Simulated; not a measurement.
CaO in space group P4/nmm (No. 129; Ca on 2c, O on 2a), the unnamed program at the PBEsol level (PAW), all energies at zero smearing, with the estimated change up to a 700 eV cutoff added, with one set of potentials and settings (totals compare only within such a set). Cell of 4 atoms (2 Ca, 2 O): -4714.774 eV.

```tsv
element	reference phase	E (eV/atom)
Ca	Fm-3m, 1 atoms in the cell	-1793.7332
O	C2/m, 4 atoms in the cell, spin-polarised	-558.3609
```

Formation energy per atom, worked out: (-4714.774 − 2×(-1793.7332) − 2×(-558.3609))/4 = -2.646 eV/atom (-255 kJ per mol of atoms), at 0 K, without zero-point energy or fitted corrections.

The start of the workflow was typed in or built on a structure type; neither database checked (COD, Materials Project) lists it. It is not the phase usual at ambient conditions (space group No. 225). Symmetry was held in the PBEsol relaxation. At this level the phase is dynamically unstable (imaginary phonons). The volume moved by -18 % from the start of the relaxation. The references are the lowest solids computed at this level, not always the standard phases (solids in place of the gases).

Potentials: the earlier of the program's two PAW sets. The files were generated under PBE; for other functionals the program regenerates the frozen cores, and for LDA and PBEsol the local potential too.
